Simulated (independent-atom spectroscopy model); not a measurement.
Simulated ion backscattering from a thin film (Rutherford cross sections with L'Ecuyer screening, mean atomic weights, no energy loss or resonances); ideal resolution, and atoms about as light as the ion give no peak. Conditions: 1 MeV ⁴He ions, scattering angle 160°.

**Question.** Which composition gives this spectrum?

```tsv
energy (keV)	relative intensity
807	48.6
864	100.0
894	76.4
```

In this model the signal per atom, relative to the largest, is 0.318 for the peak at 807, 0.654 for the peak at 864, 1.00 for the peak at 894.

A. LaGe₂Pd₂
B. LaGePd
C. La₃Ge₄Pd₄
D. La₂Ge₃Pd₂

**Answer.** A. Assignments: 807 Ge, 864 Pd, 894 La. Intensity over signal per atom gives Ge 48.6/0.318 ≈ 150, Pd 100.0/0.654 ≈ 150, La 76.4/1.00 ≈ 76, in the ratio 2 : 2 : 1.
